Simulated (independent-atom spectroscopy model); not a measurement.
## X-ray reflectivity of WS₂ / SiC

Model calculation of the specular X-ray reflectivity by Parratt recursion with Névot-Croce roughness and Henke factors; no beam divergence or background; θ is the grazing angle of incidence, not 2θ. Photon energy 6930.3 eV; layers from the top.

```tsv
layer	density (g/cm³)	thickness (nm)	roughness of its top (nm)
WS₂	6.44	4.44	0.36
SiC	3.21	substrate	0.44
```

(θ (°), log₁₀ R): (0.100, -0.02), (0.150, -0.03), (0.200, -0.05), (0.250, -0.07), (0.300, -0.15), (0.350, -0.62), (0.400, -0.85), (0.450, -1.03), (0.500, -1.20), (0.550, -1.35), (0.600, -1.51), (0.650, -1.66), (0.700, -1.81), (0.750, -1.97), (0.800, -2.13), (0.850, -2.29), (0.900, -2.47), (0.950, -2.66), (1.000, -2.85), (1.050, -3.06), (1.100, -3.26), (1.150, -3.46), (1.200, -3.61), (1.250, -3.71), (1.300, -3.74), (1.350, -3.73), (1.400, -3.70), (1.450, -3.68), (1.500, -3.67), (1.550, -3.67), (1.600, -3.68), (1.650, -3.70), (1.700, -3.74), (1.750, -3.79), (1.800, -3.86), (1.850, -3.93), (1.900, -4.02), (1.950, -4.11), (2.000, -4.22), (2.050, -4.34), (2.100, -4.47), (2.150, -4.61), (2.200, -4.76), (2.250, -4.89), (2.300, -5.01), (2.350, -5.09), (2.400, -5.13), (2.450, -5.13), (2.500, -5.12), (2.550, -5.10)

The reflectivity stays below one half from 0.35° on. Away from its ends the grid shows 2 minima deeper than 0.02 in log₁₀ R, and log₁₀ R is -5.1 at 2.55°.
